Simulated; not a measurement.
Zn₃CdO and its competing phases

All numbers below come from DFT PBE, scalar-relativistic, plane waves, PAW. All cells share a 420 eV cutoff and Γ-centred k meshes spaced at most about 0.3 Å⁻¹ (about 0.25 or finer for metals, 2π included). No spin polarisation.

The zero of energy is the elements' standard structures at the same level (O₂ as a molecule); no fitted shifts are applied.

Temperature and zero-point effects are left out.

The competitors are the elements and 6 reference phases of this chemical system (from databases or known types: CdO, CdO2, Zn5O12, ZnCdO2, ZnO, ZnO2), relaxed at the same level; other known phases may be missing.

The candidate was reached from: FeBiO3 type (R3m).

```yaml
crystal:
  lattice:
    - [2.95163, 1.70412, 2.69351]
    - [-2.95163, 1.70412, 2.69351]
    - [0.00000, -3.40825, 2.69351]
  atoms:
    - { symbol: Zn, position: [0.24939, 0.81334, 0.81334] }
    - { symbol: Zn, position: [0.81334, 0.81334, 0.24939] }
    - { symbol: Zn, position: [0.81334, 0.24939, 0.81334] }
    - { symbol: Cd, position: [0.27652, 0.27652, 0.27652] }
    - { symbol: O, position: [0.57458, 0.57458, 0.57458] }
```

Task: Where does it stand against these competitors?

Result: Not stable. Its formation energy is -0.329 eV/atom. The lowest competing mixture at this composition is this:

```json
{"phase": "Zn", "space group": "-", "source": "element", "share of atoms": "0.4000", "ΔE_f (eV/atom)": "-0.0039"}
{"phase": "Cd", "space group": "-", "source": "element", "share of atoms": "0.2000", "ΔE_f (eV/atom)": "-0.0060"}
{"phase": "ZnO", "space group": "P6_3mc (No. 186)", "source": "Materials Project", "share of atoms": "0.4000", "ΔE_f (eV/atom)": "-1.424"}
```

The lowest database cells of Zn (-0.0039) and Cd (-0.0060) lie slightly below the reference, hence the non-zero entries.

The mixture lies at -0.572 eV/atom, and the candidate lies 0.24 eV/atom above it. The candidate matches no cell in the subsets of the Crystallography Open Database and the Materials Project at hand. The margin is far too high for a likely synthesis.
